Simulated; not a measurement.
A starting guess for TaW:

```
CELL_PARAMETERS angstrom
      1.64337    -4.99698     0.00000
      1.64337     4.99698     0.00000
      0.00000     0.00000     4.12451
ATOMIC_POSITIONS crystal
  Ta 0.63900 0.36100 0.25000
  W  0.91800 0.08200 0.25000
  Ta 0.36100 0.63900 0.75000
  W  0.08200 0.91800 0.75000
```

What pressure and largest force component does plane-wave PAW r²SCAN find here?

16.6 GPa and 1.72 eV/Å.

Cell and atoms are relaxed under the start's symmetry. What changes?

The volume grows by 3.7 % and the energy changes by -135 meV/atom; space group Cmcm. Structure at the end of this first relaxation, on a coarse k-mesh:
```
CELL_PARAMETERS angstrom
      1.52751    -5.13518     0.00000
      1.52751     5.13518     0.00000
      0.00000     0.00000     4.47938
ATOMIC_POSITIONS crystal
  Ta 0.65062 0.34938 0.25000
  W  0.91481 0.08519 0.25000
  Ta 0.34938 0.65062 0.75000
  W  0.08519 0.91481 0.75000
```

The start of the workflow was typed in or built on a structure type; neither database checked (COD, Materials Project) lists it. Its standing as an ambient phase is unchecked. The cell was relaxed with r²SCAN under the symmetry of its start; whether a distortion lowers the energy is not shown. The run is not spin-polarised. Its formation energy is positive at this level, so the cell may be metastable or incomplete. Scalar-relativistic: spin–orbit coupling is off unless named, which matters more the heavier the elements.

Potentials: the later of the program's two PAW sets.
